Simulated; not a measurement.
Here is the system:

Ta2BN:
```cif
data_B3N3Ta6
_chemical_formula_sum 'Ta6 N3 B3'
_space_group_name_H-M_alt 'R-3m :H'
_space_group_IT_number 166
_space_group_name_Hall '-R 3 2"'
_cell_length_a 3.16026
_cell_length_b 3.16026
_cell_length_c 15.54865
_cell_angle_alpha 90.000
_cell_angle_beta 90.000
_cell_angle_gamma 120.000
loop_
_atom_site_label
_atom_site_type_symbol
_atom_site_symmetry_multiplicity
_atom_site_Wyckoff_symbol
_atom_site_fract_x
_atom_site_fract_y
_atom_site_fract_z
_atom_site_occupancy
Ta1 Ta 6 c 0.00000 0.00000 0.25238 1
N1 N 3 b 0.00000 0.00000 0.50000 1
B1 B 3 a 0.00000 0.00000 0.00000 1
```
(The calculation used a cell of 4 atoms; values per cell refer to that cell.)

This is the PBEsol-relaxed structure.

All from plane-wave PAW PBEsol, unless another level is named. Give the electronic character.

metallic (no gap).

Predict the density of states at the Fermi level.

0.30 states/eV per atom (mean over ±0.08 eV).

What about the formation energy from the elements (no fitted shifts)?

-0.88 eV/atom.

What about the gap with spin–orbit coupling?

none (metallic).

The start of the workflow was typed in or built on a structure type; neither database checked (COD, Materials Project) lists it. Whether it is the stable phase at ambient conditions was not checked. The cell was relaxed with PBEsol under the symmetry of its start; its stability against distortions is not shown here. The run is not spin-polarised. The references are the lowest solids computed at this level, not always the standard phases (solids in place of the gases). Spin–orbit coupling is left out wherever it is not named.

Potentials: the earlier of the program's two PAW sets. The files were generated under PBE; for other functionals the program regenerates the frozen cores, and for LDA and PBEsol the local potential too.
